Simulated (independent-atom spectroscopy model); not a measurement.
# X-ray reflectivity of Fe / LiF / HfO₂ / In / SiO₂

Simulated: specular X-ray reflectivity by Parratt recursion with Névot-Croce roughness and Henke factors; no beam divergence or background; θ is the grazing angle of incidence, not 2θ. Photon energy 6930.3 eV; layers from the top.

| layer | density (g/cm³) | thickness (nm) | roughness of its top (nm) |
| --- | --- | --- | --- |
| Fe | 7.64 | 52.7 | 0.24 |
| LiF | 2.51 | 2.1 | 0.21 |
| HfO₂ | 9.45 | 20.9 | 0.2 |
| In | 7.08 | 25.3 | 0.3 |
| SiO₂ | 2.2 | substrate | 0.26 |

(θ (°), log₁₀ R): (0.060, 0.00), (0.070, 0.00), (0.080, 0.00), (0.090, 0.00), (0.100, 0.00), (0.110, -0.01), (0.120, -0.01), (0.130, -0.01), (0.140, -0.01), (0.150, -0.01), (0.160, -0.01), (0.170, -0.01), (0.180, -0.01), (0.190, -0.01), (0.200, -0.01), (0.210, -0.01), (0.220, -0.01), (0.230, -0.01), (0.240, -0.01), (0.250, -0.01), (0.260, -0.02), (0.270, -0.02), (0.280, -0.02), (0.290, -0.02), (0.300, -0.02), (0.310, -0.02), (0.320, -0.02), (0.330, -0.02), (0.340, -0.03), (0.350, -0.03), (0.360, -0.03), (0.370, -0.04), (0.380, -0.04), (0.390, -0.05), (0.400, -0.06), (0.410, -0.09), (0.420, -0.20), (0.430, -0.32), (0.440, -0.82), (0.450, -0.49)

The reflectivity stays below one half from 0.43° on. Away from its ends the grid shows 1 minimum deeper than 0.02 in log₁₀ R, and log₁₀ R is -0.5 at 0.45°.
